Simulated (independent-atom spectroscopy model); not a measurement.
Simulated: angle-resolved photoelectron peak ratio of a uniform film on a substrate, with effective attenuation lengths from TPP-2M inelastic mean free paths (nominal band gaps) corrected for elastic scattering by the single-scattering albedo, Dirac-Hartree-Slater cross sections, magic-angle geometry in the dipole approximation. Angles are from the surface normal. Film NbN (7.98 g/cm³) on SrTiO₃ (5.12 g/cm³), photon energy 1486.7 eV, peaks Nb 3p3/2 (film) and O 1s (substrate).

Attenuation lengths: 1.49 nm for the film peak in the film, 1.29 nm for the substrate peak in the film and 1.58 nm in the substrate.

Q: The model is R = R∞·[1 − exp(−d/(L_f cos θ))]/exp(−d/(L_s cos θ)), with L_f and L_s the lengths of the film and substrate peaks in the film, and R∞ = 1.602 the ratio of the two bulk signals. How thick is the film?

```
emission angle (°)  film/substrate ratio
                 0                  14.1
                10                  14.7
                20                  16.7
                30                  21.0
                40                  30.6
                45                  40.0
                50                  56.4
                55                  88.3
```

A: d = 3.0 nm. At normal emission 1 − exp(−d/L_f) = 0.867 and exp(−d/L_s) = 0.0985, which gives R ≈ 14.1.
